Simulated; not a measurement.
Ir in Fd-3m

```cif
data_Ir8
_chemical_formula_sum 'Ir8'
_space_group_name_H-M_alt 'Fd-3m :1'
_space_group_IT_number 227
_space_group_name_Hall 'F 4d 2 3 -1d'
_cell_length_a 5.50630
_cell_length_b 5.50630
_cell_length_c 5.50630
_cell_angle_alpha 90.000
_cell_angle_beta 90.000
_cell_angle_gamma 90.000
loop_
_atom_site_label
_atom_site_type_symbol
_atom_site_symmetry_multiplicity
_atom_site_Wyckoff_symbol
_atom_site_fract_x
_atom_site_fract_y
_atom_site_fract_z
_atom_site_occupancy
Ir1 Ir 8 a 0.00000 0.00000 0.00000 1
```

Question: Decompose the zone-centre vibrations into irreducible representations and say which are IR or Raman active.

Answer: Point group m-3m, 2 atoms in the primitive cell, 6 modes. Γ = T2g + T1u. Acoustic: T1u. IR active: none. Raman active: T2g. Silent: none. (Labels as in phonopy's character tables, standard setting.)

Question: State what symmetry allows for the dielectric, piezoelectric and elastic tensors.

Answer: 
```
Quantity                                                                               Result
------------------------  -------------------------------------------------------------------
Point group                                                                              m-3m
Centre of inversion                                                                       yes
Chiral (Sohncke) group                                                                     no
Spontaneous polarisation                                                            forbidden
Dielectric tensor                                       1 independent; non-zero ε11, ε22, ε33
Piezoelectric tensor                                                                 all zero
Elastic tensor            3 independent; non-zero C11, C12, C13, C22, C23, C33, C44, C55, C66
```

(Cartesian frame: a along x, b in the xy plane; Voigt indices.)

Relaxed structure: PBEsol, not spin-polarised, no dispersion term. This is a model phase: the elements were set into a structure type, and it need not exist. By spglib and pymatgen, symprec 0.01 Å.
